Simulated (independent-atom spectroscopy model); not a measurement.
# Data sheet for SrAg₅ from an independent-atom model

Density 8.082 g/cm³ (from a cell in the Crystallography Open Database); formula mass 627 g/mol; mass fractions Sr 14.0 %, Ag 86.0 %.

**Electron-excited X-ray lines.** Line intensities are computed for a thin foil, without absorption or detector efficiency. Only a fixed set of main lines is modelled (Kα, Kβ; from Sc Lℓ, Lη, Lα, Lβ1-4,6,15, Lγ1-3; from Gd Mα and Mβ, which are rough), and Siegbahn partners within 80 eV are merged at their weighted mean. Lines under 0.5 % are left out.

Conditions: 60 keV beam, spectrum up to 20 keV.

| energy (keV) | assignment | relative intensity |
| --- | --- | --- |
| 1.582 | Sr Lℓ | 0.87 |
| 1.806 | Sr Lα1,2 | 21.8 |
| 1.872 | Sr Lβ1 | 9.3 |
| 1.943 | Sr Lβ3,4 | 1.3 |
| 2.634 | Ag Lℓ | 3.7 |
| 2.806 | Ag Lη | 1.1 |
| 2.984 | Ag Lα1,2 | 100.0 |
| 3.151 | Ag Lβ1 | 37.8 |
| 3.223 | Ag Lβ3,4 | 9.2 |
| 3.256 | Ag Lβ6 | 0.71 |
| 3.348 | Ag Lβ2,15 | 9.1 |
| 3.520 | Ag Lγ1 | 3.5 |
| 3.747 | Ag Lγ2,3 | 1.7 |
| 14.142 | Sr Kα1,2 | 7.9 |
| 15.832 | Sr Kβ1,3 | 1.3 |

**Photoelectron survey.** Simulated without chemical shifts from Dirac-Slater cross sections, dipole angular factors and TPP-2M paths; analyser transmission is flat. The TPP-2M gap parameter is set to 0, which shortens the paths if the solid is an insulator. Listed are full shells bound by more than 14 eV, with kinetic energy above 150 eV and area above 1 % of the strongest (a doublet is listed only if both partners pass the cuts on binding and kinetic energy, and then whole if its stronger partner passes 1 %); Auger lines and the 2s levels of N, O and F are left out, and shallow levels are bands in real solids.

Conditions: photon energy 1486.7 eV, 90° between source and analyser.

| binding energy (eV) | assignment | relative intensity |
| --- | --- | --- |
| 20.1 | Sr 4p3/2 | 1.3 |
| 21.6 | Sr 4p1/2 | 0.67 |
| 58.3 | Ag 4p3/2 | 17.0 |
| 63.7 | Ag 4p1/2 | 8.7 |
| 97.0 | Ag 4s | 8.3 |
| 134.2 | Sr 3d5/2 | 6.4 |
| 136.0 | Sr 3d3/2 | 4.4 |
| 270.0 | Sr 3p3/2 | 9.6 |
| 280.3 | Sr 3p1/2 | 4.9 |
| 358.7 | Sr 3s | 4.2 |
| 368.3 | Ag 3d5/2 | 100.0 |
| 374.0 | Ag 3d3/2 | 69.0 |
| 573.0 | Ag 3p3/2 | 71.8 |
| 603.8 | Ag 3p1/2 | 34.8 |
| 719.0 | Ag 3s | 25.0 |

**Photon attenuation.** Calculated by the mixture rule from the Elam, Ravel and Sieber tables (narrow beam).

```
hν (keV)  μ/ρ (cm²/g)  half-value layer (mm)  photo (%)  coherent (%)  incoherent (%)
       5        692.2                0.00124       99.4           0.6             0.0
   8.048        199.0                0.00431       98.4           1.5             0.0
      40        16.16                 0.0531       96.8           2.5             0.7
    60.1        5.385                  0.159       93.8           4.0             2.2
   140.5       0.5967                   1.44       73.4           8.1            18.5
     150       0.5139                   1.67       70.4           8.4            21.2
     200       0.2842                   3.02       55.2           8.9            35.9
     296       0.1542                   5.56       33.3           7.8            58.9
     356       0.1246                   6.89       24.8           6.8            68.4
```

**Electron mean free paths.** Calculated: TPP-2M for λ, Dirac partial waves of free atoms for elastic scattering, and the effective attenuation length L = λ(1 − 0.738 ω), ω being the single-scattering albedo. The TPP-2M gap parameter is set to 0, which shortens the paths if the solid is an insulator. Both formulas are extrapolated above 2 keV.

TPP-2M valence count per formula unit: 57; free-electron plasmon energy 24.7 eV.

| energy (eV) | inelastic λ (nm) | elastic (nm) | transport (nm) | albedo | attenuation length (nm) |
| --- | --- | --- | --- | --- | --- |
| 100 | 0.467 | 0.267 | 0.808 | 0.366 | 0.341 |
| 200 | 0.598 | 0.415 | 1.19 | 0.334 | 0.450 |
| 236 | 0.651 | 0.453 | 1.28 | 0.336 | 0.489 |
| 500 | 1.03 | 0.665 | 2.08 | 0.332 | 0.781 |
| 1400 | 2.19 | 1.10 | 6.30 | 0.258 | 1.77 |
| 5000 | 6.07 | 2.21 | 35.5 | 0.146 | 5.42 |
| 7740 | 8.74 | 2.90 | 68.6 | 0.113 | 8.01 |
| 10000 | 10.8 | 3.40 | 101 | 0.097 | 10.1 |
